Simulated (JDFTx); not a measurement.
```yaml
surface: CuSn(0001), Cu outermost, slab composition Cu4Sn3
bulk: CuSn, P6_3/mmc, lattice of mp-10598 (not re-optimised)
slab: 7 atoms in 7 planes, 1x1, 7.4 Å between the outermost planes
in-plane cell: 4.138 × 4.138 Å, 14.83 Å²
cell_height: 23.5 Å
sampling: 6×6×1 k mesh, Fermi smearing 0.01 Ha, no spin polarisation
```

Whether this polymorph is the ambient one wasn't checked.

Profiles through the double layer of this slab, charged, in SCCS (g09 parameters), water, 1 M NaCl; PBE, GBRV ultrasoft potentials, plane waves to 20/100 Ha, JDFTx (a modified build). z is the height above the outermost atoms, φ the plane-averaged electrostatic potential energy of an electron (zero in the bulk liquid), ρ_b the bound charge of solvent and ions, s the cavity shape function (0 in the solid, 1 in the liquid).

```json
[
 {"z (Å)": "1.02", "n (e/Å³)": "0.0473", "s": "0.00", "φ (eV)": "-0.999", "ρ_b (10⁻³ e/Å³)": "0.02"},
 {"z (Å)": "1.49", "n (e/Å³)": "0.0144", "s": "0.00", "φ (eV)": "-0.242", "ρ_b (10⁻³ e/Å³)": "0.68"},
 {"z (Å)": "1.96", "n (e/Å³)": "0.0048", "s": "0.02", "φ (eV)": "-0.030", "ρ_b (10⁻³ e/Å³)": "1.02"},
 {"z (Å)": "2.43", "n (e/Å³)": "0.0017", "s": "0.46", "φ (eV)": "0.010", "ρ_b (10⁻³ e/Å³)": "0.83"},
 {"z (Å)": "2.90", "n (e/Å³)": "0.0006", "s": "1.00", "φ (eV)": "0.010", "ρ_b (10⁻³ e/Å³)": "0.63"},
 {"z (Å)": "3.37", "n (e/Å³)": "0.0002", "s": "1.00", "φ (eV)": "0.009", "ρ_b (10⁻³ e/Å³)": "0.24"},
 {"z (Å)": "3.84", "n (e/Å³)": "0.0001", "s": "1.00", "φ (eV)": "0.007", "ρ_b (10⁻³ e/Å³)": "0.09"},
 {"z (Å)": "4.31", "n (e/Å³)": "0.0000", "s": "1.00", "φ (eV)": "0.006", "ρ_b (10⁻³ e/Å³)": "0.03"},
 {"z (Å)": "4.78", "n (e/Å³)": "0.0000", "s": "1.00", "φ (eV)": "0.005", "ρ_b (10⁻³ e/Å³)": "0.01"},
 {"z (Å)": "5.25", "n (e/Å³)": "0.0000", "s": "1.00", "φ (eV)": "0.005", "ρ_b (10⁻³ e/Å³)": "0.01"},
 {"z (Å)": "5.72", "n (e/Å³)": "0.0000", "s": "1.00", "φ (eV)": "0.004", "ρ_b (10⁻³ e/Å³)": "0.00"},
 {"z (Å)": "6.19", "n (e/Å³)": "0.0000", "s": "1.00", "φ (eV)": "0.003", "ρ_b (10⁻³ e/Å³)": "0.00"},
 {"z (Å)": "6.66", "n (e/Å³)": "0.0000", "s": "1.00", "φ (eV)": "0.003", "ρ_b (10⁻³ e/Å³)": "0.00"},
 {"z (Å)": "7.13", "n (e/Å³)": "0.0000", "s": "1.00", "φ (eV)": "0.003", "ρ_b (10⁻³ e/Å³)": "0.00"},
 {"z (Å)": "7.60", "n (e/Å³)": "0.0000", "s": "1.00", "φ (eV)": "0.002", "ρ_b (10⁻³ e/Å³)": "0.00"}
]
```

**Question.** Is the electrode positively or negatively charged, and roughly by how much?

**Answer.** Negatively: σ = -2.7 μC/cm² per face. The liquid's bound charge is of the opposite sign overall, and far from the surface φ decays with the screening length (3.0 Å).
